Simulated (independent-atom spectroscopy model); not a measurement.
Simulated ion backscattering from a thin film (Rutherford cross sections with L'Ecuyer screening, mean atomic weights, no energy loss or resonances); ideal resolution, and atoms about as light as the ion give no peak. Conditions: 2 MeV ⁴He ions, scattering angle 120°.

Problem. Which composition gives this spectrum?

| energy (keV) | relative intensity |
| --- | --- |
| 927 | 14.3 |
| 1655 | 100.0 |
| 1704 | 51.8 |

In this model the signal per atom, relative to the largest, is 0.0550 for the peak at 927, 0.772 for the peak at 1655, 1.00 for the peak at 1704.

A. Cu₃As₂O₈
B. CuAs₂O₄
C. Cu₂As₂O₇
D. Cu₅As₂O₁₀

Solution. D. Assignments: 927 O, 1655 Cu, 1704 As. Intensity over signal per atom gives O 14.3/0.0550 ≈ 260, Cu 100.0/0.772 ≈ 130, As 51.8/1.00 ≈ 52, in the ratio 10 : 5 : 2.
